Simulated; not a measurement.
**Stability checks on a candidate for NbB₂**

The cell was reached from a generator's guess, though it ends in a space group that the Crystallography Open Database lists for this formula.

All numbers below come from DFT PBE, scalar-relativistic, plane waves, PAW. Settings of the last relaxation (3-atom cell): 420 eV, 18×18×14 k points, Gaussian smearing of 0.10 eV, no spin polarisation.

```
Nb B
1.0
     3.10880    0.00000    0.00000
    -1.55440    2.69230    0.00000
     0.00000    0.00000    3.32753
Nb B
1 2
Direct
  0.00000 0.00000 0.50000
  0.33333 0.66667 0.00000
  0.66667 0.33333 0.00000
```

Energies over the elements count from the elements' standard structures at the same level, with no fitted energy shifts.

Problem. These tests were run: energy against the elements; random kick, then relaxation without symmetry; phonons at Γ. What do they show?

Solution.

```json
{"test": "energy against the elements", "result": "−0.73 eV/atom"}
{"test": "random kick, then relaxation without symmetry", "result": "returns"}
{"test": "phonons at Γ", "result": "lowest optical mode 412 cm⁻¹"}
```

It fails none of these tests. Other phases of the system weren't compared here, so this isn't yet thermodynamic stability. Phonons away from Γ weren't computed.

The cell is a metal run without spin; a magnetic state may lie lower. The kick test ran on a coarse mesh. The run for the phonons used an 18×18×14 k mesh and Fermi–Dirac smearing of 0.15 eV.

Wall time of the runs, where recorded: PBE single point (6 atoms), 1.8 s; PBE cell relaxation (2 runs, 3 to 6 atoms), 21 to 39 s each; PBE phonon run, 2 min. They ran on one thread of Arm Neoverse V1. Launch command: `dft run input.yaml --threads 1 --pin off --max-ram 2048MiB --backend cpu --events-out ev --progress --plain --runs-dir out`. The times give a sense of scale, and aren't a controlled comparison. The hosts were shared, and the program was a development build.
